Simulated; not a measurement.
LiCl (rock salt, Fm-3m) under volume change, PBE in a plane-wave PAW code, scaled uniformly.

```json
[
 {"V (Å³/atom)": "15.539", "E − E(relaxed) (meV/atom)": "16.3", "P (GPa)": "3.69", "gap on the k-mesh (eV)": "6.83"},
 {"V (Å³/atom)": "16.051", "E − E(relaxed) (meV/atom)": "…", "P (GPa)": "…", "gap on the k-mesh (eV)": "…"},
 {"V (Å³/atom)": "16.564", "E − E(relaxed) (meV/atom)": "1.6", "P (GPa)": "1.04", "gap on the k-mesh (eV)": "6.44"},
 {"V (Å³/atom)": "17.076", "E − E(relaxed) (meV/atom)": "0.0", "P (GPa)": "0.01", "gap on the k-mesh (eV)": "6.26"},
 {"V (Å³/atom)": "17.588", "E − E(relaxed) (meV/atom)": "1.4", "P (GPa)": "-0.87", "gap on the k-mesh (eV)": "6.10"},
 {"V (Å³/atom)": "18.100", "E − E(relaxed) (meV/atom)": "5.5", "P (GPa)": "-1.63", "gap on the k-mesh (eV)": "5.95"},
 {"V (Å³/atom)": "18.613", "E − E(relaxed) (meV/atom)": "…", "P (GPa)": "…", "gap on the k-mesh (eV)": "…"}
]
```

Question: Complete the blanks.

Answer: 
- 18.613, E − E(relaxed) (meV/atom): 11.7
- 18.613, P (GPa): -2.27
- 18.613, gap on the k-mesh (eV): 5.81
- 16.051, E − E(relaxed) (meV/atom): 6.9
- 16.051, P (GPa): 2.26
- 16.051, gap on the k-mesh (eV): 6.63

Question: What does a third-order Birch–Murnaghan fit give for V₀, B₀ and B′?

Answer: V₀ = 17.08 Å³/atom, B₀ = 31.8 GPa, B′ = 4.3.

Question: How does the gap respond to pressure near equilibrium?

Answer: dE_g/d ln V ≈ -5.6 eV, so dE_g/dP = −(dE_g/d ln V)/B₀ ≈ 180 meV/GPa (for the gap sampled on this mesh).

The PBE relaxation kept the symmetry of its start.

Potentials: the earlier of the program's two PAW sets.
